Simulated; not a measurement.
# SrSi₂Ag₂ single point

The input, for the program (plane waves, PAW):

```yaml
crystal:
  lattice:
    - [0.0, 4.618582, 0.0]
    - [4.618582, 0.0, 0.0]
    - [2.309291, 2.309291, -5.507535]
  atoms:
    - { symbol: Sr, position: [0.0, 0.0, 0.0] }
    - { symbol: Ag, position: [0.75, 0.25, 0.5] }
    - { symbol: Ag, position: [0.25, 0.75, 0.5] }
    - { symbol: Si, position: [0.388, 0.388, 0.224] }
    - { symbol: Si, position: [0.612, 0.612, 0.776] }
  symmetry: { tolerance: 0.0003 }
kpoints:
  mp_grid: { grid: [3, 3, 3], shift: [0, 0, 0] }
magnetization:
  spin_polarized: false
scf:
  occupations: { method: cold, width: 0.0172 }
hamiltonian:
  pseudopotentials: { kind: paw }
  xc: pbe0
basis:
  ecutwfc: 420
  fft_grid_basis: typed
output:
  forces: true
  stress: true
  eigenvalues: true
  bader: true
  populations: true
  elf: true
  write_potential: true
  volumetric_format: npy
  dos:
    e_range: [-12, 8]
    de: 0.05
    projected: { site_lists: { Ag: [Ag], Si: [Si], Sr: [Sr] } }
```

Output (shortened):

```
SCF iter   1: F=—  Δρ=2.25e-3  dr2=5.70e-3
SCF iter   2: F=—  S|Δr|=    0.00e0  Δρ=6.87e-4  dr2=9.84e-4  defer=9
SCF iter   3: F=—  S|Δr|=    0.00e0  Δρ=4.28e-4  dr2=2.19e-4  defer=4
SCF iter   4: F=—  S|Δr|=    0.00e0  Δρ=2.11e-4  dr2=3.75e-5  defer=4
SCF iter   5: F=—  S|Δr|=    0.00e0  Δρ=4.87e-5  dr2=1.61e-6  defer=3
SCF iter   6: F=—  S|Δr|=    0.00e0  Δρ=9.26e-6  dr2=7.11e-8  defer=3
SCF iter   7: F=—  S|Δr|=    0.00e0  Δρ=1.39e-6  dr2=2.55e-9  defer=2
SCF iter   8: F=-19997.8477 eV  S|Δr|=    0.00e0  Δρ=2.38e-7  dr2=3.87e-11  defer=2
SCF iter   1: F=—  Δρ=8.69e-3  dr2=1.35e-1
SCF iter   2: F=—  S|Δr|=    0.00e0  Δρ=5.99e-3  dr2=4.89e-2
…
SCF iter   7: F=—  S|Δr|=    0.00e0  Δρ=1.56e-7  dr2=8.80e-8 (applied; sched 1.00e-12)
SCF iter   8: F=—  S|Δr|=    0.00e0  Δρ=3.11e-6  dr2=2.13e-8 (applied; sched 1.00e-12)
SCF iter   9: F=—  S|Δr|=    0.00e0  Δρ=3.39e-7  dr2=3.13e-9 (applied; sched 1.00e-12)
SCF iter  10: F=—  S|Δr|=    0.00e0  Δρ=4.89e-8  dr2=2.80e-9 (applied; sched 1.00e-12)
SCF iter  11: F=—  S|Δr|=    0.00e0  Δρ=6.55e-7  dr2=7.87e-10 (applied; sched 1.00e-12)
SCF iter  12: F=-20006.4532 eV  S|Δr|=    0.00e0  Δρ=1.91e-7  dr2=6.09e-11 (applied; sched 1.00e-12)
hybrid outer 3: dexx = +1.402e-6 eV, tail = 2.79e-7 eV, Δε = 2.01e-3 eV (about 3.02e-5 eV left of the loop's levels), ΔF = 3.36e-3 eV/Å (tail 8.88e-4)
SCF iter   1: F=—  Δρ=4.60e-7  dr2=1.14e-10
SCF iter   2: F=-20006.4532 eV  S|Δr|=    0.00e0  Δρ=2.35e-7  dr2=1.94e-11 (applied; sched 1.00e-12)
hybrid outer 4: dexx = +4.732e-11 eV, tail = 4.51e-11 eV, Δε = 3.21e-5 eV (about 4.56e-6 eV left of the loop's levels), ΔF = 2.09e-5 eV/Å (tail 1.58e-5)
Free energy (F): -20006.4532 eV
Frozen-core exchange: fock
Harris-Foulkes:  -20006.4532 eV  (|F-HF|=7.28e-12)
Internal energy: -20006.4514 eV  (E = F + TS)
E sigma→0 (E₀):  -20006.4526 eV
Entropy (-TS):   -0.0017 eV (-0.348 meV/atom)
Fermi energy:    8.8381 eV
--- Per-component energies (eV) ---
  E_band       = -957.7014
  E_kinetic    = 1372.3700
  E_local      = -7772.5391  (includes V_loc(G=0)·N_el)
  E_nonlocal   = 410.1319
  E_hartree    = 3386.2624
  E_xc         = -501.0884
  E_vxc        = -556.0379  (∫ρ·V_xc dr)
  E_exx        = -215.4499  (= α·E_x^exact, valence–valence)
  E_paw        = -11465.1700  (= ΣΔE_a)
  E_vpaw       = -753.2519  (= ΣTr[D̂ρ^β])
  E_aug_tail   = 0.0006  (compensation charges beyond the density's cutoff)
  E_ewald      = -5219.3281
  E_core_change = -1.6408  (= ΣΔE_core)
  E_smearing   = -0.0017  (= −TS)
--- Forces (eV/Å), atoms counted from 1 ---
  atom   1  Sr     0.0000     0.0000     0.0000
  atom   2  Ag     0.0000     0.0000     0.0000
  atom   3  Ag     0.0000     0.0000     0.0000
  atom   4  Si     0.0000     0.0000     0.4169
  atom   5  Si     0.0000     0.0000    -0.4169
--- Stress (GPa, compression-positive) ---
       -7.3619       0.0000       0.0000
        0.0000      -7.3619       0.0000
        0.0000       0.0000      -9.8251
  P = ⅓ Tr σ = -8.1830 GPa (-81.830 kbar)
--- Löwdin populations: 5 sites ---
  site symbol       q [e]
     0     Sr      8.4182
     1     Ag     18.5359
     2     Ag     18.5359
     3     Si      4.9683
     4     Si      4.9683
  spilling = 0.0102 (of n_electrons = 56.0000)
--- Bader charges: 5 sites ---
  site symbol  charge [e]  shift [e]
     0     Sr      1.4373     0.0000
     1     Ag     -0.2507     0.0001
     2     Ag     -0.2508     0.0001
     3     Si     -0.4679     0.0001
     4     Si     -0.4679     0.0001
```

Origin: a known structure type with other elements, at an estimated volume, so it need not be a known compound. Caveats: the exchange threshold is loose for a stress; the SCF threshold is loose for a stress; hybrid functional on a coarse k mesh.

Timing: the run behind this (5 atoms in its input) needed 39 s (wall time) on 2 threads (processor not recorded). The program was a development build.
